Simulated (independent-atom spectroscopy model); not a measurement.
Calculated for a thin film: kinematic factor at the mean atomic weight, Rutherford cross section in the laboratory frame with L'Ecuyer screening, area = atoms × cross section. Energy loss, isotope splitting and nuclear resonances are left out, resolution is ideal, and atoms about as light as the ion give no peak. Conditions: 2 MeV ⁴He ions, scattering angle 170°.

Task: Which composition gives this spectrum?

```csv
energy (keV),relative intensity
427,0.30
1344,6.2
1722,100.0
```

In this model the signal per atom, relative to the largest, is 0.00893 for the peak at 427, 0.187 for the peak at 1344, 1.00 for the peak at 1722.

A. Ca₂BPd₃
B. Ca₂BPd₅
C. CaBPd₃
D. Ca₂B₂Pd₃

Result: C. Assignments: 427 B, 1344 Ca, 1722 Pd. Intensity over signal per atom gives B 0.30/0.00893 ≈ 33, Ca 6.2/0.187 ≈ 33, Pd 100.0/1.00 ≈ 100, in the ratio 1 : 1 : 3.
